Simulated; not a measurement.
input.yaml

```yaml
crystal:
  lattice:
    - [4.33017006, 0.0, 0.0]
    - [0.0, 4.20843006, 0.0]
    - [0.0, 0.0, 4.20843006]
  atoms:
    - { symbol: Pt, position: [-0.0606461934, 0.5, 0.5] }
    - { symbol: Pt, position: [0.5298884523, 0.0, 0.5] }
    - { symbol: Pt, position: [0.5298884523, 0.5, 0.0] }
    - { symbol: Pb, position: [0.0008692889, 0.0, 0.0] }
basis:
  ecutwfc: 420
kpoints:
  mp_grid: { grid: [8, 10, 10] }
hamiltonian:
  xc: pbesol
scf:
  occupations: { method: gaussian, width: 0.1 }
output:
  forces: true
  stress: true
  eigenvalues: true
```

Launched with
```bash
dft run input.yaml --threads 1 --pin off --max-ram 1331MiB --backend cpu --events-out ev --progress --plain --runs-dir out
```

Computed with an electronic-structure code, DFT PBEsol, scalar-relativistic, plane waves, PAW.

Part of what the program printed, abridged (final results; tables in files aren't shown):

```
SCF 1 converged in 6 iterations: F = -48905.843043 eV  dr2 = 6.61e-8
SCF converged after 6 iterations
Free energy (F): -48905.843043 eV
Harris-Foulkes:  -48905.843043 eV  (|F-HF|=2.87e-8)
Internal energy: -48905.836663 eV  (E = F + TS)
E sigma→0 (E₀):  -48905.839853 eV
Entropy (-TS):   -0.006381 eV (-1.595 meV/atom)
Fermi energy:    17.450733 eV
--- Per-component energies (eV) ---
  E_band       = -614.062157
  E_kinetic    = 2201.067124
  E_local      = -6311.312612  (includes V_loc(G=0)·N_el)
  E_nonlocal   = 966.038831
  E_hartree    = 2390.492969
  E_xc         = -994.752229
  E_vxc        = -1033.324395  (∫ρ·V_xc dr)
  E_paw        = -38210.738257  (= ΣΔE_a)
  E_vpaw       = -1217.519623  (= ΣTr[D̂ρ^β])
  E_aug_tail   = 0.000605  (compensation charges beyond the density's cutoff)
  E_ewald      = -8947.556154
  E_core_change = 0.923060  (= ΣΔE_core)
  E_smearing   = -0.006381  (= −TS)
--- Forces (eV/Å), atoms counted from 1 ---
  atom   1  Pt     1.18448044     0.00000000     0.00000000
  atom   2  Pt    -0.98033043     0.00000000     0.00000000
  atom   3  Pt    -0.98033043     0.00000000     0.00000000
  atom   4  Pb     0.77613529     0.00000000     0.00000000
--- Stress (GPa, compression-positive) ---
      -12.475718       0.000000       0.000000
        0.000000     -13.333269       0.000000
        0.000000       0.000000     -13.333269
  P = ⅓ Tr σ = -13.0474 GPa (-130.474 kbar)
--- Band table (eV; the first three rows and the last of 105) ---
  k-point 0: bands = ["-80.4227", "-80.3778", "-80.3722", "-34.7139", "-34.7139", "-34.6664", "-34.5785", "-34.5785", "-34.5538", "-34.5121", "-34.5121", "-34.5019", "0.6616", "0.6683", "0.6943", "0.6983", "0.6983", "6.3982", "11.6316", "12.9914", "13.1016", "13.1016", "13.1041", "13.1418", "15.4785", "15.4785", "15.5664", "15.7886", "16.4447", "17.0358", "17.0358", "17.1896", "17.4281", "17.4398", "17.4398", "17.5961", "18.2462", "22.2356", "22.9191", "25.2240", "25.2631"]
  k-point 1: bands = ["-80.4226", "-80.3777", "-80.3724", "-34.7128", "-34.7118", "-34.6667", "-34.5800", "-34.5779", "-34.5520", "-34.5163", "-34.5138", "-34.5001", "0.6665", "0.6725", "0.6949", "0.6995", "0.6997", "6.4893", "11.6832", "13.0034", "13.0266", "13.0856", "13.1234", "13.2470", "15.2406", "15.2435", "15.6260", "15.6696", "16.3025", "16.5848", "16.9166", "17.0573", "17.2295", "17.2736", "17.8832", "18.0774", "18.7529", "22.3152", "22.9969", "25.0907", "25.2709"]
  k-point 2: bands = ["-80.4223", "-80.3775", "-80.3729", "-34.7097", "-34.7058", "-34.6677", "-34.5826", "-34.5761", "-34.5494", "-34.5239", "-34.5188", "-34.4984", "0.6741", "0.6888", "0.6968", "0.7026", "0.7033", "6.7545", "11.7708", "12.7423", "13.0401", "13.1255", "13.1718", "13.4841", "14.8118", "14.9324", "15.1749", "15.5627", "16.0393", "16.3324", "16.5604", "16.7997", "17.0128", "17.3214", "18.6232", "18.8564", "19.0073", "22.2735", "23.6398", "24.8799", "25.0459"]
  k-point 104: bands = ["-80.4207", "-80.3760", "-80.3760", "-34.7433", "-34.6945", "-34.6945", "-34.6305", "-34.5343", "-34.5128", "-34.5128", "-34.5075", "-34.5072", "0.6594", "0.6682", "0.6682", "0.7587", "0.7667", "8.2332", "12.3675", "12.3675", "12.5176", "14.1678", "14.4186", "14.4186", "14.8597", "14.8597", "14.8953", "15.4117", "15.5636", "15.5636", "15.9904", "16.1320", "16.8950", "17.1776", "17.2186", "17.2186", "17.3736", "20.2362", "20.3835", "20.3835", "29.3023"]
```

The run converged.

Spin–orbit coupling is left out, which can shift energies with elements as heavy as these.

Cost: the PBEsol single point behind this (4 atoms in its input) needed 31 s of wall time on one thread (processor not recorded). The program was a development build.
